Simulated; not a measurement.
Unnamed-code input:

Unnamed-code input:
```yaml
crystal:
  lattice:
    - [3.9192446792, 0.0, 0.0]
    - [0.0, 3.9192446792, 0.0]
    - [0.0, 0.0, 8.2757444516]
  atoms:
    - { symbol: Bi, position: [0.0, 0.5, 0.8494457597] }
    - { symbol: Bi, position: [0.5, 0.0, 0.1505542403] }
    - { symbol: Br, position: [0.5, 0.0, 0.6607397404] }
    - { symbol: Br, position: [0.0, 0.5, 0.3392602596] }
    - { symbol: O, position: [0.0, 0.0, 0.0] }
    - { symbol: O, position: [0.5, 0.5, 0.0] }
kpoints:
  mp_grid: { grid: [7, 7, 4] }
hamiltonian:
  xc: r2scan
  dispersion: d4
  pseudopotentials: { kind: paw }
scf:
  occupations: { method: gaussian, width: 0.01 }
relax:
  f_tol: 0.01
  max_steps: 60
  cell: { stress_tol: 0.008 }
output: { eigenvalues: true }
```

Output (shortened):

```
Relaxation: its limit of steps is 60 (relax.max_steps)
Pseudopotentials: kind: paw
Pseudopotential: Bi, paw, valence charge 15
Pseudopotential: Br, paw, valence charge 7
Pseudopotential: O, paw, valence charge 6
Functional definition: r2SCAN
Crystal: 6 atoms, lattice volume = 127.119 Å³
Basis set: ecut = 500 eV, 3215 PW (Γ), exchange–correlation on 120×120×256 points (64 copies of the dense FFT grid, shifted against one another)
Bands: 34, of which v1, the nominal top of the filled ones, is band 28 counted from 1 (27 counted from 0)
Symmetry: 16 space group operations
Space group: P4/nmm (ITA 129), of the structure as read, at distance tolerance 5.0e-5 Å
k-points: 30 of 196
PAW frozen core: Bi, regenerated for the run's functional
PAW frozen core: Br, regenerated for the run's functional
PAW frozen core: O, regenerated for the run's functional
Initial wavefunctions: pseudopotential atomic-orbital guess
Eigensolver: davidson
Functional: x = r2scan, c = r2scan; τ floored in thin density (d = 2e-4 eV/Å³)
SCF iter   1: F=—  HF=-31547.890401 eV  |F-HF|=—  |Δ(HF+E_count)|=         —  Δρ=6.37e-3  dr2=6.40e-2  dr2_τ=1.22e-1  ethr=1.77e-3  ⟨swp⟩=7.1  Hψ=4620  notcnv=0
all-band conjugate gradients solve this SCF's bands
preconditioner: auto → Resta (q_TF=auto, 2.380 Å⁻¹)
SCF iter   2: F=—  HF=-31547.957338 eV  |F-HF|=—  |Δ(HF+E_count)|=   6.69e-2  Δρ=3.48e-3  dr2=1.03e-2  dr2_τ=1.46e-3  ethr=1.14e-4  ⟨swp⟩=2.0  Hψ=1929  notcnv=0  defer=51
SCF iter   3: F=—  HF=-31547.957933 eV  |F-HF|=—  |Δ(HF+E_count)|=   5.95e-4  Δρ=1.17e-3  dr2=1.88e-3  dr2_τ=1.90e-4  ethr=1.83e-5  ⟨swp⟩=2.2  Hψ=1409  notcnv=0  defer=51
SCF iter   4: F=—  HF=-31547.957961 eV  |F-HF|=—  |Δ(HF+E_count)|=   2.85e-5  Δρ=5.24e-4  dr2=3.49e-4  dr2_τ=3.42e-5  ethr=3.35e-6  ⟨swp⟩=2.0  Hψ=1620  notcnv=0  defer=51
SCF iter   5: F=—  HF=-31547.957930 eV  |F-HF|=—  |Δ(HF+E_count)|=   3.12e-5  Δρ=9.72e-5  dr2=6.59e-6  dr2_τ=7.66e-7  ethr=6.23e-7  ⟨swp⟩=2.0  Hψ=1389  notcnv=0  defer=51
SCF iter   6: F=—  HF=-31547.957931 eV  |F-HF|=—  |Δ(HF+E_count)|=   5.98e-7  Δρ=1.62e-5  dr2=2.75e-7  dr2_τ=1.92e-8  ethr=1.18e-8  ⟨swp⟩=3.3  Hψ=2021  notcnv=0  defer=51
SCF iter   7: F=-31547.957931 eV  HF=-31547.957931 eV  |F-HF|=8.33e-9  |Δ(HF+E_count)|=   2.35e-7  Δρ=3.11e-6  dr2=1.28e-8  dr2_τ=5.87e-10  ethr=1.79e-10  ⟨swp⟩=10.5  Hψ=5028  notcnv=0
SCF 1 converged in 7 iterations: F = -31547.957931 eV  dr2 = 1.28e-8
relax step   1: F+E_penalty+E_count = -31547.95793103 eV  Δ(F+E_penalty+E_count) = +0.000e0 eV  max|allowed force component| = 4.091e-4 eV/Å  Δτ_max = 0.0000 Å  P = -0.002 GPa  Ω = 127.119 Å³  (7 SCF iters, dr2 threshold 1.00e-7 eV, accepted)
Crystal: 6 atoms, lattice volume = 127.119 Å³
Initial density: handed on by an earlier stage of this run
Initial wavefunctions: pseudopotential atomic-orbital guess (no wavefunctions were taken with the density)
iter 1 solved again at ethr=3.80e-7 eV; its pass at ethr=3.10e-3 eV (dr2=2.13e-4 eV) is discarded
SCF iter   1: F=—  HF=-31547.957916 eV  |F-HF|=—  |Δ(HF+E_count)|=         —  Δρ=3.10e-6  dr2=1.25e-8  dr2_τ=5.49e-10  ethr=3.80e-7  ⟨swp⟩=4.5  Hψ=8141  notcnv=0
preconditioner: auto → Resta (q_TF=auto, 2.380 Å⁻¹)
SCF iter   2: F=—  HF=-31547.957931 eV  |F-HF|=—  |Δ(HF+E_count)|=   1.53e-5  Δρ=2.03e-6  dr2=5.74e-9  dr2_τ=2.55e-10  ethr=2.23e-11  ⟨swp⟩=4.0  Hψ=2807  notcnv=0
SCF iter   3: F=—  HF=-31547.957931 eV  |F-HF|=—  |Δ(HF+E_count)|=   4.75e-9  Δρ=1.26e-6  dr2=2.85e-9  dr2_τ=2.58e-10  ethr=1.02e-11  ⟨swp⟩=2.1  Hψ=1558  notcnv=0
SCF iter   4: F=—  HF=-31547.957931 eV  |F-HF|=—  |Δ(HF+E_count)|=  3.35e-10  Δρ=3.75e-7  dr2=1.45e-10  dr2_τ=4.16e-11  ethr=5.09e-12  ⟨swp⟩=2.1  Hψ=1476  notcnv=0
SCF iter   5: F=—  HF=-31547.957931 eV  |F-HF|=—  |Δ(HF+E_count)|=  2.18e-11  Δρ=1.75e-7  dr2=3.58e-11  dr2_τ=3.20e-12  ethr=1.00e-12  ⟨swp⟩=1.0  Hψ=1020  notcnv=0
SCF iter   6: F=-31547.957931 eV  HF=-31547.957931 eV  |F-HF|=2.91e-11  |Δ(HF+E_count)|=  2.91e-11  Δρ=2.88e-8  dr2=6.90e-13  dr2_τ=1.04e-13  ethr=1.00e-12  ⟨swp⟩=6.0  Hψ=5256  notcnv=0
SCF 2 converged in 6 iterations: F = -31547.957931 eV  dr2 = 6.90e-13
relax step   2: F+E_penalty+E_count = -31547.95793104 eV  Δ(F+E_penalty+E_count) = -2.026e-9 eV  max|allowed force component| = 4.079e-4 eV/Å  Δτ_max = 0.0000 Å  P = -0.002 GPa  Ω = 127.119 Å³  stress off target by 3.41e-3 GPa  SCF on the basis re-selected at this cell (its energy is not comparable with the rows above)  (6 SCF iters)
basis re-selected at this cell: Δ(F+E_penalty+E_count) = -2.026e-9 eV, ΔP =  0.000 GPa vs the last step
the relaxation is at rest under the 16 symmetry operations that the run kept from its start: a minimum is not shown …
SCF converged after 6 iterations
Free energy (F): -31547.957931 eV
Harris-Foulkes:  -31547.957931 eV  (|F-HF|=2.91e-11)
Internal energy: -31547.957931 eV  (E = F + TS)
E sigma→0 (E₀):  -31547.957931 eV
Fermi energy:    8.212061 eV
--- Per-component energies (eV) ---
  E_band       = -284.474154
  E_kinetic    = 1221.213351
  E_local      = -5721.201083  (includes V_loc(G=0)·N_el)
  E_nonlocal   = 1366.725700
  E_hartree    = 2122.927583
  E_xc         = -933.197710
  E_vxc        = -755.848780  (∫ρ·V_xc dr)
  E_paw        = -26237.186002  (= ΣΔE_a)
  E_vpaw       = -686.891717  (= ΣTr[D̂ρ^β])
  E_aug_tail   = 0.001161  (compensation charges beyond the density's cutoff)
  E_vtau       = 45.672029  (kinetic-family band-sum trace: ∫τ·v_τ [+ j·A + Jᵃ·Aᵃ] dr)
  E_ewald      = -3367.892496
  E_disp       = -0.719262  (pairwise vdW)
  E_core_change = 1.370825  (= ΣΔE_core)
  E_smearing   =  0.000000  (= −TS)
  E_closure    = 0.000000  (closes the sum)
  Σ components = -31547.957931   (vs F -31547.957931, Δ=0.00e0)
  [band-id]    e_kinetic+e_local+e_nonlocal+2·e_hartree+e_vxc+e_vpaw+e_augmentation_tail+e_vtau = -284.474172   (vs E_band -284.474154, Δ=-1.75e-5)
--- Forces (eV/Å), atoms counted from 1 ---
  atom   1  Bi     0.00000000     0.00000000    -0.00040793
  atom   2  Bi     0.00000000     0.00000000     0.00040793
  atom   3  Br     0.00000000     0.00000000    -0.00039220
  atom   4  Br     0.00000000     0.00000000     0.00039220
  atom   5  O      0.00000000     0.00000000     0.00000000
  atom   6  O      0.00000000     0.00000000     0.00000000
  max |Σ_I F_I| component: 5.55e-17 eV/Å
--- Stress (GPa, compression-positive) ---
       -0.000591       0.000000       0.000000
        0.000000      -0.000591       0.000000
        0.000000       0.000000      -0.003407
  P = ⅓ Tr σ = -0.0015 GPa (-0.015 kbar)
  The stress holds the Pulay correction. Without it, at fixed plane waves, as pw.x and ABINIT print it: P = -0.0478 GPa
  The stress includes an estimate of the error left by incomplete SCF convergence (largest component 0.0000 GPa).
--- Band table (eV; the first three rows and the last of 30) ---
  k-point 0: bands = ["-16.1212", "-15.8856", "-15.8856", "-15.8788", "-15.8783", "-15.8479", "-15.8317", "-15.8164", "-15.8164", "-15.8044", "-12.7623", "-10.3294", "-7.1375", "-6.9998", "-2.7294", "-0.4436", "2.0567", "2.0567", "4.8472", "5.0167", "5.0167", "5.2968", "5.7930", "5.9239", "5.9239", "6.0647", "6.0647", "6.2564", "9.6931", "10.5181", "12.3461", "12.3461", "14.0619", "14.0619"]
  k-point 1: bands = ["-16.1212", "-15.8856", "-15.8856", "-15.8788", "-15.8783", "-15.8479", "-15.8317", "-15.8164", "-15.8164", "-15.8044", "-12.7619", "-10.3294", "-7.2326", "-6.8960", "-2.7399", "-0.4521", "2.0601", "2.0601", "4.8470", "5.0016", "5.0016", "5.1672", "5.7751", "5.7751", "5.8539", "6.2446", "6.2446", "6.4892", "9.5899", "10.2416", "12.2716", "12.2716", "14.1058", "14.1058"]
  k-point 2: bands = ["-16.1212", "-15.8856", "-15.8856", "-15.8788", "-15.8783", "-15.8478", "-15.8317", "-15.8164", "-15.8164", "-15.8044", "-12.7617", "-10.3294", "-7.2880", "-6.8317", "-2.7505", "-0.4606", "2.0635", "2.0635", "4.8469", "4.9857", "4.9857", "5.0711", "5.7022", "5.7022", "5.9121", "6.3495", "6.3495", "6.7070", "9.5084", "9.9445", "12.2003", "12.2003", "14.1460", "14.1460"]
  k-point 29: bands = ["-16.0977", "-16.0881", "-15.8646", "-15.8624", "-15.8240", "-15.8233", "-15.8152", "-15.8150", "-15.8149", "-15.8099", "-11.2120", "-11.0755", "-6.5275", "-6.5055", "-3.2716", "-3.1241", "2.0849", "2.3303", "3.4504", "4.0409", "4.4983", "4.8944", "4.9392", "5.0936", "5.6709", "5.7758", "5.9648", "5.9717", "10.9838", "11.4901", "12.5605", "12.9670", "13.1377", "13.3283"]
  band table: 34 of 34 bands, residual norms ≤ 1.0e-3 eV
--- Relaxed structure (1 steps of the walk, 1 accepted, 1 SCFs on fresh bases) ---
  F+E_penalty+E_count = -31547.95793104 eV   max|allowed force component| = 4.079e-4 eV/Å   (the final SCF, on the basis selected at the relaxed cell)
to start a new deck from the relaxed geometry:
  cell:  # Å, volume = 127.1194 Å³
    - [3.9192446792, 0.0, 0.0]
    - [0.0, 3.9192446792, 0.0]
    - [0.0, 0.0, 8.2757444516]
  atoms:
    - { symbol: Bi, position: [0.0, 0.5, 0.8494457597] }
    - { symbol: Bi, position: [0.5, 0.0, 0.1505542403] }
    - { symbol: Br, position: [0.5, 0.0, 0.6607397404] }
    - { symbol: Br, position: [0.0, 0.5, 0.33926025960000006] }
    - { symbol: O, position: [0.0, 0.0, 0.0] }
    - { symbol: O, position: [0.5, 0.5, 0.0] }
```

Cost: around 18 core-seconds (rough) on shared cores.

The workflow started from a Materials Project entry (that database holds measured and hypothetical structures alike); the Crystallography Open Database files this formula in space group No. 129, but the cells were not matched. Its standing as an ambient phase is unchecked. Symmetry was held in the r²SCAN+D4 relaxation; its stability against distortions is not shown here. Scalar-relativistic: spin–orbit coupling is off unless named, which matters more the heavier the elements.

Potentials: the later of the program's two PAW sets.

The unnamed code is a plane-wave DFT program.
